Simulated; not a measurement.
Here is the system:

TiPbO₃:
```
CELL_PARAMETERS angstrom
      3.96654     0.00000     0.00000
      0.00000     3.96654     0.00000
      0.00000     0.00000     3.96654
ATOMIC_POSITIONS crystal
  Ti 0.50000 0.50000 0.50000
  Pb 0.00000 0.00000 0.00000
  O  0.50000 0.00000 0.50000
  O  0.00000 0.50000 0.50000
  O  0.50000 0.50000 0.00000
```

This is the PBE-relaxed structure.

All from plane-wave PAW PBE, unless another level is named. Give the band gap.

1.66 eV (smallest direct gap 1.66 eV).

Predict the hole effective mass.

0.24, 0.77, 0.77 mₑ (principal values).

What about the electron effective mass, band 2 of 3 at the edge?

0.46 along [100], 0.85 along [110], 0.67 along [111] (mₑ).

Next, the weight of the conduction-edge state by species (Voronoi cells)?

Ti 84 %, O 16 %.

Space group Pm-3m (cubic perovskite). This is a known high-temperature phase of the composition, computed here at zero pressure and temperature. The PBE relaxation kept the symmetry of its start. At this level the phase is dynamically unstable (imaginary phonons). The run is not spin-polarised. Spin–orbit coupling is left out wherever it is not named.

Potentials: the later of the program's two PAW sets.
